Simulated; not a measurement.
A run. Input:

Input:
```yaml
crystal:
  lattice:
    - [3.7695410409, 0.0, 0.0]
    - [0.0, 3.7695410409, 0.0]
    - [0.0, 0.0, 3.7695410409]
  atoms:
    - { symbol: Sr, position: [0.0, 0.0, 0.0], spin: 0.0 }
    - { symbol: Co, position: [0.5, 0.5, 0.5], spin: 1.67 }
    - { symbol: O, position: [0.5, 0.5, 0.0], spin: 0.24 }
    - { symbol: O, position: [0.0, 0.5, 0.5], spin: 0.24 }
    - { symbol: O, position: [0.5, 0.0, 0.5], spin: 0.24 }
kpoints:
  mp_grid: { grid: [11, 11, 11] }
  band_path:
    path:
      - [[0.0, 0.0, 0.0], [0.0, 0.5, 0.0], [0.5, 0.5, 0.0], [0.0, 0.0, 0.0], [0.5, 0.5, 0.5], [0.0, 0.5, 0.0]]  # Γ-X-M-Γ-R-X
      - [[0.5, 0.5, 0.5], [0.5, 0.5, 0.0]]  # R-M
    npoints: 18
basis: { xc_grid: 2 }
hamiltonian:
  xc: pbesol
  pseudopotentials: { kind: paw }
magnetization: { spin_polarized: true }
scf:
  n_extra_bands: 11
  convergence: { dr2_threshold: 0.0000000001 }
  occupations: { method: gaussian, width: 0.05 }
checkpoint: { write: metal.run }
output:
  forces: true
  stress: true
  eigenvalues: true
  cutoff_correction: 700 eV
  dos:
    e_range: [-15.0, 12.0]
    de: 0.05
    nscf_kmesh: { grid: [17, 17, 17] }
    projected: { site_lists: { cell: [Co, O, Sr] } }
```

Output (shortened):

```
Pseudopotential: Sr, paw, valence charge 10
Pseudopotential: Co, paw, valence charge 17
Pseudopotential: O, paw, valence charge 6
Functional definition: PBEsol
Crystal: 5 atoms, lattice volume = 53.563 Å³
Basis set: ecut = 420 eV, 1021 PW (Γ), exchange–correlation on 54×54×54 points (8 copies of the dense FFT grid, shifted against one another)
Bands: 34, of which v1, the nominal top of the filled ones, is band 23 counted from 1 (22 counted from 0)
Symmetry: 48 space group operations
Space group: Pm-3m (ITA 221), of the structure as read, at distance tolerance 3.8e-5 Å
k-points: 56 of 1331
Starting moments: Σ|m| = 2.39 μB on 4 of 5 sites
SCF iter   1: F=—  HF=-10266.713243 eV  |F-HF|=—  |Δ(HF+E_count)|=         —  Δρ=6.65e-2 (↑6.65e-2 ↓4.92e-2)  dr2=5.72e0  dr2_m=2.80e-1  M=2.301 μB ∫|m|=2.307 μB  β_m=0.30  ethr=3.10e-3  ⟨swp⟩=6.8  Hψ=18981  notcnv=0  defer=99
Mixer restart at iter 1: flushing history
preconditioner: auto → Kerker (q_TF=auto, 2.650 Å⁻¹)
spin=Collinear: Kerker preconditioning applied to the charge; magnetization (m = ρ↑ − ρ↓) channel mixes plain (no charge-response kernel on spin).
SCF iter   2: F=—  HF=-10266.547185 eV  |F-HF|=—  |Δ(HF+E_count)|=   1.66e-1  Δρ=3.76e-2 (↑3.76e-2 ↓3.30e-2)  dr2=2.04e0  dr2_m=2.08e-1  M=2.348 μB ∫|m|=2.359 μB  β_m=0.49  ethr=3.10e-3  ⟨swp⟩=2.6  Hψ=6935  notcnv=0  defer=392
SCF iter   3: F=—  HF=-10268.225803 eV  |F-HF|=—  |Δ(HF+E_count)|=    1.68e0  Δρ=1.53e-2 (↑1.53e-2 ↓1.20e-2)  dr2=2.86e-1  dr2_m=2.45e-2  M=2.374 μB ∫|m|=2.400 μB  β_m=0.63  ethr=3.10e-3  ⟨swp⟩=2.7  Hψ=6584  notcnv=0  defer=390
SCF iter   4: F=—  HF=-10269.024872 eV  |F-HF|=—  |Δ(HF+E_count)|=   7.99e-1  Δρ=1.46e-2 (↑7.70e-3 ↓1.46e-2)  dr2=1.94e-1  dr2_m=9.15e-3  M=2.400 μB ∫|m|=2.436 μB  β_m=0.62  ethr=6.37e-4  ⟨swp⟩=2.7  Hψ=7220  notcnv=0  defer=371
SCF iter   5: F=—  HF=-10269.086743 eV  |F-HF|=—  |Δ(HF+E_count)|=   6.19e-2  Δρ=3.09e-3 (↑3.09e-3 ↓2.78e-3)  dr2=6.99e-3  dr2_m=3.36e-4  M=2.405 μB ∫|m|=2.443 μB  β_m=0.81  ethr=4.31e-4  ⟨swp⟩=2.3  Hψ=6233  notcnv=0  defer=365
SCF iter   6: F=—  HF=-10269.089555 eV  |F-HF|=—  |Δ(HF+E_count)|=   2.81e-3  Δρ=3.59e-3 (↑4.70e-4 ↓3.59e-3)  dr2=5.09e-3  dr2_m=1.45e-3  M=2.401 μB ∫|m|=2.439 μB  β_m=0.82  ethr=1.55e-5  ⟨swp⟩=2.0  Hψ=6570  notcnv=0  defer=363
SCF iter   7: F=—  HF=-10269.090734 eV  |F-HF|=—  |Δ(HF+E_count)|=   1.18e-3  Δρ=1.87e-3 (↑4.15e-4 ↓1.87e-3)  dr2=1.82e-3  dr2_m=3.38e-4  M=2.398 μB ∫|m|=2.436 μB  β_m=0.91  ethr=1.13e-5  ⟨swp⟩=1.7  Hψ=4267  notcnv=0  defer=363
SCF iter   8: F=—  HF=-10269.090684 eV  |F-HF|=—  |Δ(HF+E_count)|=   4.97e-5  Δρ=3.19e-4 (↑2.53e-4 ↓3.19e-4)  dr2=9.03e-5  dr2_m=1.19e-6  M=2.398 μB ∫|m|=2.435 μB  β_m=0.96  ethr=4.04e-6  ⟨swp⟩=2.3  Hψ=5713  notcnv=0  defer=363
SCF iter  15: F=-10269.090815 eV  HF=-10269.090815 eV  |F-HF|=0.00e0  |Δ(HF+E_count)|=  1.27e-11  Δρ=2.05e-8 (↑1.90e-8 ↓2.05e-8)  dr2=1.45e-12  dr2_m=5.50e-15  M=2.398 μB ∫|m|=2.435 μB  ethr=1.00e-12  ⟨swp⟩=10.7  Hψ=17318  notcnv=0
SCF 1 converged in 15 iterations: F = -10269.090815 eV  dr2 = 1.45e-12
NSCF: frozen V_eff on 110 k-points
NSCF: frozen V_eff on 165 k-points
SCF converged after 15 iterations
Magnetization: 2.3977 μB (23.6988 up, 21.3012 down)
Absolute magnetization: 2.4360 μB (∫|ρ↑−ρ↓|, with the PAW one-centre terms)
Spin contamination: 0.0265 ħ² per cell (⟨S²⟩ above its minimum at these occupations)
Per-site moments (μB) at R_I (Å): [(0.01112202771785275, 1.099505563192322), (1.695837698647683, 0.777467839685625), (0.16535195486943008, 0.777467839685625), (0.16535195486943005, 0.777467839685625), (0.16535195486943008, 0.777467839685625)]
Free energy (F): -10269.090815 eV
Harris-Foulkes:  -10269.090815 eV  (|F-HF|=0.00e0)
Internal energy: -10269.088020 eV  (E = F + TS)
E sigma→0 (E₀):  -10269.089418 eV
Entropy (-TS):   -0.002795 eV (-0.559 meV/atom)
Estimated correction to a cutoff of 700 eV: -0.025019 eV
Fermi energy:    11.285196 eV
--- Per-component energies (eV) ---
  E_band       = -374.671826
  E_kinetic    = 1219.119845
  E_local      = -5265.895851  (includes V_loc(G=0)·N_el)
  E_nonlocal   = 797.805924
  E_hartree    = 2070.428308
  E_xc         = -548.893242
  E_vxc        = -647.847456  (∫ρ·V_xc dr)
  E_paw        = -4574.946387  (= ΣΔE_a)
  E_vpaw       = -618.717943  (= ΣTr[D̂ρ^β])
  E_aug_tail   = 0.007071  (compensation charges beyond the density's cutoff)
  E_ewald      = -3967.142318
  E_core_change = 0.428630  (= ΣΔE_core)
  E_smearing   = -0.002795  (= −TS)
  E_closure    =  0.000000  (closes the sum)
  Σ components = -10269.090815   (vs F -10269.090815, Δ=0.00e0)
  [band-id]    e_kinetic+e_local+e_nonlocal+2·e_hartree+e_vxc+e_vpaw+e_augmentation_tail = -374.671795   (vs E_band -374.671826, Δ=3.06e-5)
--- Forces (eV/Å), atoms counted from 1 ---
  atom   1  Sr     0.00000000     0.00000000     0.00000000
  atom   2  Co     0.00000000     0.00000000     0.00000000
  atom   3  O      0.00000000     0.00000000     0.00000000
  atom   4  O      0.00000000     0.00000000     0.00000000
  atom   5  O      0.00000000     0.00000000     0.00000000
  max |Σ_I F_I| component: 0.0 eV/Å
--- Stress (GPa, compression-positive) ---
       -0.008204       0.000000       0.000000
        0.000000      -0.008204       0.000000
        0.000000       0.000000      -0.008204
  P = ⅓ Tr σ = -0.0082 GPa (-0.082 kbar)
--- Band table (eV; the first three rows and the last of 112) ---
  k-point 0 ↑: bands = ["-85.9985", "-49.3413", "-49.3413", "-49.3413", "-21.2737", "-7.6794", "-5.9769", "-5.9769", "-3.3416", "-3.3416", "-3.3416", "6.4826", "6.4826", "6.4826", "7.8316", "7.8316", "7.8316", "9.0759", "9.0759", "9.2854", "9.2854", "9.2854", …
  k-point 1 ↑: bands = ["-85.9985", "-49.3414", "-49.3413", "-49.3413", "-21.2703", "-7.6746", "-6.0189", "-5.9728", "-3.3340", "-3.3340", "-3.2784", "6.2600", "6.4754", "6.4754", "7.7275", "7.7275", "7.8338", "8.9817", "9.0720", "9.2065", "9.3526", "9.3526", …
  k-point 2 ↑: bands = ["-85.9985", "-49.3417", "-49.3413", "-49.3413", "-21.2612", "-7.6682", "-6.1113", "-5.9618", "-3.3136", "-3.3136", "-3.1223", "5.7558", "6.4583", "6.4583", "7.4846", "7.4846", "7.8397", "8.7218", "8.9739", "9.0946", "9.4713", "9.4713", …
  k-point 55 ↓: bands = ["-83.8278", "-47.2284", "-47.2284", "-47.2284", "-21.1547", "-5.9906", "-5.9108", "-5.9108", "-3.6816", "-3.6816", "-3.6259", "4.0309", "5.6653", "5.6653", "6.6757", "6.7290", "6.7290", "10.8845", "10.8845", "10.9301", "11.7925", …
```

Cost: roughly 80 core-seconds on shared cores.

The workflow started from an entry of the Crystallography Open Database (COD). Its standing as an ambient phase is unchecked. Symmetry was held in the PBEsol relaxation; whether a distortion lowers the energy is not shown. Spin order of the final state: ferromagnetic, chosen from 4 collinear starts compared on coarse meshes (ties went to the first, and starts can fall back to one state), not a proven ground state. No Hubbard U is applied. The compound may be a true metal, but semilocal functionals without U, or a wrong spin order, can also close a gap. Spin–orbit coupling is left out wherever it is not named.

Potentials: the later of the program's two PAW sets.

The program is a plane-wave DFT code.
